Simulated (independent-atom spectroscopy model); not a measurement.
## Ti₂SnC: microprobe k-ratios

Material: Ti₂SnC, density 6.311 g/cm³ (from a DFT-relaxed cell). Simulated microprobe data: single-scattering Monte Carlo (8000 tracks, Dirac elastic cross sections, Joy-Luo stopping), k-ratios against notional pure-element standards, absorption on the way out, no fluorescence or Coster-Kronig feeding. H to Be give no line. Absorption of lines under 1 keV comes from tables that are poor there, so their k-ratios are uncertain by tens of per cent; lines near an edge of the matrix are ill-defined too.

Input settings:

```yaml
task: "epma"
elements: ["Ti", "Sn", "C"]
counts: [2, 1, 1]
density: 6.311   # g/cm^3
beam_energy: 15.0   # keV
take_off_angle: 52.5   # deg
```

Beam 15 keV at normal incidence, take-off angle 52.5°.

| line | mass share (%) | k-ratio | k / mass fraction | escaping fraction | mean depth (nm) |
| --- | --- | --- | --- | --- | --- |
| Ti Kα | 42.3 | 0.410 | 0.97 | 0.89 | 240 |
| Sn Lα | 52.4 | 0.486 | 0.93 | 0.94 | 250 |
| C Kα | 5.3 | 0.0475 | 0.90 | 0.34 | 310 |

Run: 0.57 s of CPU time on 1 thread of Intel(R) Xeon(R) Processor @ 2.60GHz (shared host), peak memory 0.87 GiB. The time includes the standards where they had not yet been cached.
